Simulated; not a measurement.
Ge: stiffness from a series of strains

```xyz
2
Lattice="0.0000 2.8288 2.8288 2.8288 0.0000 2.8288 2.8288 2.8288 0.0000" Properties=species:S:1:pos:R:3 pbc="T T T"
Ge    2.8288    2.8288    2.8288
Ge    4.2432    4.2432    4.2432
```

Atom numbers follow the list: Ge1, Ge2.

Structure: COD 9011050, as refined from experiment and not relaxed.

Level of theory: DFT, PBEsol, all-electron LAPW, scalar-relativistic.

Numerical set-up: a Γ-centred 11×11×11 k mesh, Fermi–Dirac smearing of 0.05 eV, basis error target 0.5 meV/atom, no spin polarisation.

The strain is applied along the Cartesian axes of the cell as listed (the other components stay zero). Fractional coordinates are held (clamped ions).

σ is the change of stress from the unstrained cell, whose pressure is 0.66 GPa (positive in compression); in σ tension is positive, so slopes are stress–strain coefficients at that pressure. In a metal the k mesh adds noise.

Only quantities that a quadratic follows smoothly over the whole series are listed; rougher ones are left out.

```tsv
εzz	σzz (GPa)	σxx (GPa)
-0.0200	-2.41	-1.01
0.0000	0.00	0.00
0.0100	1.15	0.44
0.0200	2.27	0.84
```

Question: Fit the series and read off the stiffness at zero strain.

Answer: Least-squares fits y = p0 + p1 x + p2 x² to the rows give σzz (GPa): p1 = 117, p2 = -170; σxx (GPa): p1 = 46.2, p2 = -210. So C11 = 117 GPa and C12 = 46 GPa, which gives B = (C11 + 2 C12)/3 = 70 GPa.

Question: One run, at εzz = -0.0100, is withheld. Predict its row.

Answer: The fits give -1.19, -0.48; the run gave -1.18, -0.48.

Timing: 5 timed runs behind this (inputs of 2 atoms) needed 19 to 31 s of wall time each (median 28 s), on one thread of Intel Xeon Platinum 8488C (Sapphire Rapids). Launch command: `dft run input.yaml --threads 1 --pin off --max-ram 3072MiB --backend cpu --events-out ev --progress --plain --runs-dir out`. The hosts were shared, so the times are rough. The program was a development build.
